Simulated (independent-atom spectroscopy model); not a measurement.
## X-ray reflectivity of GaAs / Ag / B₄C / InP

Calculated: specular X-ray reflectivity by Parratt recursion with Névot-Croce roughness and Henke factors; no beam divergence or background; θ is the grazing angle of incidence, not 2θ. Photon energy 6930.3 eV; layers from the top.

```csv
layer,density (g/cm³),thickness (nm),roughness of its top (nm)
GaAs,5.1,3.22,0.97
Ag,9.67,5.79,0.13
B₄C,2.36,4.35,0.96
InP,4.81,substrate,0.62
```

(θ (°), log₁₀ R): (0.100, -0.01), (0.150, -0.02), (0.200, -0.03), (0.250, -0.04), (0.300, -0.07), (0.350, -0.16), (0.400, -0.29), (0.450, -0.38), (0.500, -0.50), (0.550, -0.67), (0.600, -0.91), (0.650, -1.22), (0.700, -1.60), (0.750, -2.02), (0.800, -2.45), (0.850, -2.82), (0.900, -3.20), (0.950, -3.73), (1.000, -4.79), (1.050, -4.17), (1.100, -3.67), (1.150, -3.47), (1.200, -3.40), (1.250, -3.38), (1.300, -3.38), (1.350, -3.35), (1.400, -3.32), (1.450, -3.30), (1.500, -3.32), (1.550, -3.39), (1.600, -3.51), (1.650, -3.68), (1.700, -3.91), (1.750, -4.16), (1.800, -4.34), (1.850, -4.35), (1.900, -4.28), (1.950, -4.20), (2.000, -4.17), (2.050, -4.19)

The reflectivity stays below one half from 0.45° on. Away from its ends the grid shows 2 minima deeper than 0.02 in log₁₀ R, and log₁₀ R is -4.2 at 2.05°.
